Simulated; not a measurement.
TiNi3:
```
CELL_PARAMETERS angstrom
      5.05473     0.00000     0.00000
     -2.52736     4.37752     0.00000
      0.00000     0.00000     4.12325
ATOMIC_POSITIONS crystal
  Ni 0.83827 0.67654 0.25000
  Ni 0.16173 0.83827 0.75000
  Ni 0.32346 0.16173 0.25000
  Ni 0.16173 0.32346 0.75000
  Ni 0.83827 0.16173 0.25000
  Ni 0.67654 0.83827 0.75000
  Ti 0.33333 0.66667 0.25000
  Ti 0.66667 0.33333 0.75000
```

Relaxed with r²SCAN. Special points in fractions of this cell's reciprocal vectors: Γ (0.000, 0.000, 0.000); M (0.500, 0.000, 0.000); K (0.333, 0.333, 0.000); A (0.000, 0.000, 0.500); L (0.500, 0.000, 0.500); H (0.333, 0.333, 0.500).

Task: List the band energies nearest the Fermi level at these points for r²SCAN in a plane-wave PAW code.

Result: In eV from the Fermi level; about four levels below and three above (degenerate sets whole), none deeper than 8.9 eV; points with the same levels are listed once.

```json
[
 {"k": "Γ", "below": "-0.49 -0.43 -0.36 -0.18", "above": "0.83 0.83 1.16 1.16"},
 {"k": "M", "below": "-1.26 -0.71 -0.57 -0.52", "above": "0.65 0.86 0.87"},
 {"k": "K", "below": "-0.99 -0.99 -0.57 -0.54", "above": "0.61 0.61 0.85"},
 {"k": "A", "below": "-0.78 -0.78 -0.78 -0.78 -0.42 -0.42", "above": "0.78 0.78 0.78 0.78"},
 {"k": "L", "below": "-0.96 -0.96 -0.58 -0.58", "above": "0.17 0.17 0.71 0.71"},
 {"k": "H", "below": "-0.57 -0.57 -0.02 -0.02", "above": "0.90 0.90 1.27 1.27"}
]
```

Space group P6_3/mmc. The start of the workflow was typed in or built on a structure type; the Crystallography Open Database files this formula in space group No. 194, but the cells were not matched. Whether it is the stable phase at ambient conditions was not checked. The cell was relaxed with r²SCAN under the symmetry of its start; whether a distortion lowers the energy is not shown. The workflow began spin-polarised and lost its moments.

Potentials: the earlier of the program's two PAW sets. The files were generated under PBE; for other functionals the program regenerates the frozen cores, and for LDA and PBEsol the local potential too.
